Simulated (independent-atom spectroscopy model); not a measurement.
**Ion backscattering of Tl₄HgBr₆**

Material: Tl₄HgBr₆, density 6.917 g/cm³ (from a DFT-relaxed cell). Calculated for a thin film: kinematic factor at the mean atomic weight, Rutherford cross section in the laboratory frame with L'Ecuyer screening, area = atoms × cross section. Energy loss, isotope splitting and nuclear resonances are left out, resolution is ideal, and atoms about as light as the ion give no peak.

Conditions: 2 MeV ⁴He ions, scattering angle 150°.

| energy (keV) | assignment | relative intensity | kinematic factor | cross section (b/sr) |
| --- | --- | --- | --- | --- |
| 1659 | Br | 28.2 | 0.8293 | 1.80 |
| 1856 | Hg | 24.4 | 0.9282 | 9.36 |
| 1859 | Tl | 100.0 | 0.9295 | 9.59 |

Question: How do the shares of the listed intensity compare with the atomic fractions?

Answer: Tl: 65.5 % of the intensity, 36.4 % of the atoms; Br: 18.5 % of the intensity, 54.5 % of the atoms; Hg: 16.0 % of the intensity, 9.1 % of the atoms. The Rutherford cross section grows roughly as Z².
